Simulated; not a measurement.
K3IO:
```yaml
crystal:
  lattice:
    - [5.37550, 0.00000, 0.00000]
    - [0.00000, 5.37550, 0.00000]
    - [0.00000, 0.00000, 5.37550]
  atoms:
    - { symbol: K, position: [0.50000, 0.00000, 0.00000] }
    - { symbol: K, position: [0.00000, 0.50000, 0.00000] }
    - { symbol: K, position: [0.00000, 0.00000, 0.50000] }
    - { symbol: I, position: [0.50000, 0.50000, 0.50000] }
    - { symbol: O, position: [0.00000, 0.00000, 0.00000] }
```

Relaxed with PBE. Special points in fractions of this cell's reciprocal vectors: Γ (0.000, 0.000, 0.000); X (0.000, 0.500, 0.000); M (0.500, 0.500, 0.000); R (0.500, 0.500, 0.500).

Task: List the band energies nearest the valence-band maximum at these points for plane-wave PAW PBE.

Result: In eV from the valence-band maximum; about four levels below and three above (degenerate sets whole), none deeper than 8.9 eV; points with the same levels are listed once.

| k | below | above |
|---|---|---|
| Γ | -3.31 -3.31 -3.31 0.00 0.00 0.00 | 1.04 2.24 2.24 |
| X | -3.37 -3.37 -0.69 -0.11 -0.11 | 2.40 3.05 3.93 |
| M | -3.42 -0.66 -0.66 -0.18 | 3.17 3.43 4.66 4.66 |
| R | -3.57 -3.57 -3.57 -0.86 -0.86 -0.86 | 3.26 3.26 3.26 |

Space group Pm-3m (anti-perovskite). The workflow started from a Materials Project entry (that database holds measured and hypothetical structures alike); the Crystallography Open Database files this formula in space group No. 221, but the cells were not matched. Its standing as an ambient phase is unchecked. The PBE relaxation kept the symmetry of its start; whether a distortion lowers the energy is not shown. Spin–orbit coupling is left out wherever it is not named.

Potentials: the later of the program's two PAW sets.
